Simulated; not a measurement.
## A decomposition energy, worked out: Ti2WC3

The calculation used DFT PBE, scalar-relativistic, plane waves, PAW. All cells share a 420 eV cutoff and Γ-centred k meshes spaced at most about 0.3 Å⁻¹ (about 0.25 or finer for metals, 2π included). No spin polarisation.

The zero of energy is the elements' standard structures at the same level; no fitted shifts are applied.

All energies are static (0 K, no zero-point motion). Spin–orbit coupling, which can matter for W, is left out. The reference form of C is held partly by dispersion forces, which this level lacks.

A trial structure of Ti2WC3 (reached from: Ti and W ordered on tungsten carbide sites; relaxed: space group P-62m (No. 189), a = 5.181 Å, c = 2.776 Å) has a formation energy of -0.088 eV/atom. At its composition the lowest mixture among the elements and 8 reference phases computed alike (others may be missing) consists of these:

```json
{"phase": "TiC (Fm-3m)", "source": "textbook type", "ΔE_f (eV/atom)": "-0.831"}
{"phase": "WC (P-6m2)", "source": "Materials Project", "ΔE_f (eV/atom)": "-0.145"}
```

Problem. Write the balanced decomposition and find its energy per atom, per formula unit and per mole of formula units.

Solution. Balancing Ti, W and C gives Ti2WC3 → 2 TiC + WC. The left side holds 6 atoms, and the products take 4/6 (TiC) and 2/6 (WC) of them. The mixture therefore lies at 4/6 × (-0.831) + 2/6 × (-0.145) = -0.602 eV/atom. The reaction energy is -0.602 − (-0.088) = -0.514 eV/atom. Times 6 atoms that is -3.084 eV per Ti2WC3, and times 96.485 it is -298 kJ per mole of Ti2WC3. Decomposition is downhill, so the trial structure is unstable against this mixture.
